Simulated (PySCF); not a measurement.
A molecule has these computed properties:

```
Quantity                                                                                              Value
-----------------------------------------------------------------------------------------------  ----------
dipole moment (PBE/def2-TZVP, PySCF; gas phase, geometry B3LYP-D3(BJ)/def2-SVP)                      0.12 D
highest occupied level (PBE/def2-TZVP, PySCF; gas phase, geometry PBE0-D3(BJ)/def2-SVP)            -7.00 eV
dipole moment (M06-2X/def2-TZVP, PySCF; gas phase, geometry B3LYP-D3(BJ)/def2-SVP)                   0.11 D
mean static polarisability (PBE/def2-TZVP, PySCF; gas phase, geometry B3LYP-D3(BJ)/def2-SVP)     61.5 bohr³
mean static polarisability (PBE0/def2-TZVP, PySCF; gas phase, geometry PBE0-D3(BJ)/def2-SVP)     59.4 bohr³
orbital gap (M06-2X/def2-TZVP, PySCF; gas phase, geometry B3LYP-D3(BJ)/def2-SVP)                   11.41 eV
orbital gap (PBE0/def2-TZVP, PySCF; gas phase, geometry PBE0-D3(BJ)/def2-SVP)                       9.62 eV
mean static polarisability (M06-2X/def2-TZVP, PySCF; gas phase, geometry B3LYP-D3(BJ)/def2-SVP)  59.0 bohr³
dipole moment (PBE/def2-TZVP, PySCF; gas phase, geometry PBE0-D3(BJ)/def2-SVP)                       0.12 D
```

### Question
To which candidate do these values belong?
A) C5H10 (SMILES CC1CCC1)
B) C2H6BClS2 (SMILES CSB(Cl)SC)
C) C3H5BO2 (SMILES OB1CC=CO1)
D) C2H6O2Si2 (SMILES O=C1C[SiH2]O[SiH2]1)

### Answer
A, C5H10 (SMILES CC1CCC1). The others differ: C2H6BClS2 (SMILES CSB(Cl)SC) has orbital gap 8.26 eV (M06-2X/def2-TZVP, PySCF) and highest occupied level -5.90 eV (PBE/def2-TZVP, PySCF; gas phase, geometry B3LYP-D3(BJ)/def2-SVP); C3H5BO2 (SMILES OB1CC=CO1) has orbital gap 6.90 eV (PBE0/def2-TZVP, PySCF; gas phase, geometry PBE-D3(BJ)/def2-SVP) and highest occupied level -5.49 eV (PBE/def2-TZVP, PySCF; gas phase, geometry PBE-D3(BJ)/def2-SVP); C2H6O2Si2 (SMILES O=C1C[SiH2]O[SiH2]1) has orbital gap 5.34 eV (PBE0/def2-TZVP, PySCF) and highest occupied level -5.44 eV (PBE/def2-TZVP, PySCF).
